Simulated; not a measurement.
AlN in space group P6_3/mmc (No. 194; Al on 2d, N on 2c) at seven volumes, LDA (plane waves, PAW), shape and atoms relaxed at each. One row is withheld.

```
V (Å³/atom)  P (GPa)  gap on the k-mesh (eV)
-----------  -------  ----------------------
8.672          25.41                    4.12
8.958          15.64                    4.03
9.243              ?                       ?
9.529           0.00                    3.62
9.815          -6.21                    3.39
10.101        -11.48                    3.15
10.387        -15.92                    2.91
```

**Question.** Fit the shown pressures and predict the withheld one.

**Answer.** P = (3/2)B₀(x^(7/2) − x^(5/2))[1 + (3/4)(B′ − 4)(x − 1)] with x = (V₀/V)^(2/3). Least squares on the six rows gives V₀ = 9.529 Å³/atom, B₀ = 222 GPa, B′ = 4.19. At V = 9.243, x = 1.0205 and P = 7.21 GPa. The run itself gave 7.22 GPa.

**Question.** Do the same for the gap.

**Answer.** A parabola in y = ln(V/V₀) gives E_g = 3.62 + (-7.0)y + (-16)y² eV; at y = -0.0305 that is 3.82 eV. The run gave 3.85 eV.

The first step of the workflow began from a Materials Project structure, measured or hypothetical; the Crystallography Open Database copy checked does not list it. It is not the phase usual at ambient conditions (wurtzite, space group No. 186). The cell was relaxed with LDA under the symmetry of its start; phonons on a q-mesh show no instability.

Potentials: the later of the program's two PAW sets.
